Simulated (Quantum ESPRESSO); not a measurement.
Ca(BH4)2 (P4₂/m) under strain

```
CaB2H8
1.0
    6.97887     0.00000     0.00000
    0.00000     6.97887     0.00000
    0.00000     0.00000     4.36196
Ca B H
2 4 16
Cartesian
  0.00000   3.48943   2.18098
  3.48943   0.00000   0.00000
  5.57000   4.76976   0.00000
  1.40887   2.20911   0.00000
  2.20911   5.57000   2.18098
  4.76976   1.40887   2.18098
  4.35100   4.84916   0.00000
  2.62787   2.12971   0.00000
  2.12971   4.35100   2.18098
  4.84916   2.62787   2.18098
  6.04819   5.31317   3.37261
  0.93068   1.66570   0.98935
  1.66570   6.04819   1.19163
  5.31317   0.93068   3.17033
  0.93068   1.66570   3.37261
  6.04819   5.31317   0.98935
  5.31317   0.93068   1.19163
  1.66570   6.04819   3.17033
  5.78112   3.55938   0.00000
  1.19775   3.41949   0.00000
  3.41949   5.78112   2.18098
  3.55938   1.19775   2.18098
```
The cell was made here from a computed Materials Project entry: atoms relaxed in the unchanged cell (PBE without dispersion, pw.x of a modified build of Quantum ESPRESSO, symmetry kept). The parent is Ca(BH4)2 in P4₂/m; whether this form has been observed was not checked. Stability against distortions was not tested.

The last row's change in full: strained by +2 % along the unique axis and by -1 % across it, atoms relaxed (PBE, pw.x of Quantum ESPRESSO); the other rows go along the same path.

Method: field gradients by a PBE PAW density (pw.x of Quantum ESPRESSO, JTH datasets) with the all-electron reconstruction of Petrilli and co-workers, 30 Ha, k-mesh 4×4×5 through Γ. Values are those of the named site's first atom. Cores are frozen. Against all-electron runs on small test molecules, this scheme's |Vzz| missed by +19 % on B, −3 to +1 % on H. Ca had no test against all-electron runs.

```tsv
axial strain (%)	Vzz Ca (a.u.)
-2	0.163
0	0.142
+2	0.124
```
